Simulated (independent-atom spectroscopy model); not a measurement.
# Electron backscattering and penetration of Ca₈Mn₃N₈

Material: Ca₈Mn₃N₈, density 3.241 g/cm³ (from a DFT-relaxed cell). Simulated by single-scattering Monte Carlo in a thick homogeneous target (6000 tracks per energy, so values carry statistical noise): Dirac partial-wave elastic cross sections of free atoms and continuous slowing down by the Joy-Luo formula, without straggling or secondary electrons. Tracks are followed down to 3 % of the beam energy or 100 eV, whichever is larger.

Beam tilt 0° from the normal.

| beam (keV) | backscatter coefficient | mean exit energy / beam energy | depth holding 99 % of tracks (nm) | median deposition depth (nm) | radius holding 90 % of exits (nm) |
| --- | --- | --- | --- | --- | --- |
| 2 | 0.22 | 0.65 | 63 | 21 | 32 |
| 10 | 0.20 | 0.64 | 810 | 280 | 490 |
| 25 | 0.20 | 0.64 | 3800 | 1300 | 2400 |

Run: 1.0 s of CPU time on 1 thread of Intel(R) Xeon(R) Processor @ 2.60GHz (shared host), peak memory 0.87 GiB.
